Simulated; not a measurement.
HfTe₂:
```cif
data_HfTe2
_chemical_formula_sum 'Hf1 Te2'
_space_group_name_H-M_alt 'P-3m1'
_space_group_IT_number 164
_space_group_name_Hall '-P 3 2"'
_cell_length_a 3.83701
_cell_length_b 3.83701
_cell_length_c 6.50495
_cell_angle_alpha 90.000
_cell_angle_beta 90.000
_cell_angle_gamma 120.000
loop_
_atom_site_label
_atom_site_type_symbol
_atom_site_symmetry_multiplicity
_atom_site_Wyckoff_symbol
_atom_site_fract_x
_atom_site_fract_y
_atom_site_fract_z
_atom_site_occupancy
Hf1 Hf 1 a 0.00000 0.00000 0.00000 1
Te1 Te 2 d 0.33333 0.66667 0.27252 1
```

Relaxed at zero pressure with DFT-LDA with PAW potentials.

Problem. The volume is lowered by 9 % and shape and atoms relax at that volume. What pressure results, and how do the axes share the change?

Solution. 4.6 GPa; a -3.0 %, b -3.0 %, c -3.4 %; the energy rises by 32 meV/atom.

Problem. Give the new structure.

Solution. 
Space group P-3m1 (No. 164); a = b = 3.7234 Å, c = 6.2861 Å, α = β = 90.00°, γ = 120.00°

```csv
atom,site,symmetry,x,y,z
Hf,1a,-3m.,0.0000,0.0000,0.0000
Te,2d,3m.,0.3333,0.6667,0.2856
```

The phase is kept; no other phase was compared at this pressure.

The workflow started from a Materials Project entry (that database holds measured and hypothetical structures alike); the Crystallography Open Database copy checked does not list it. Its standing as an ambient phase is unchecked. The cell was relaxed with LDA under the symmetry of its start; of distortions, only those at the zone centre were tested. No spin polarisation was allowed. A crystal of weakly bound layers computed without a dispersion correction: the cell and the soft elastic constants depend strongly on that. Spin–orbit coupling is left out wherever it is not named.

Potentials: the later of the program's two PAW sets.
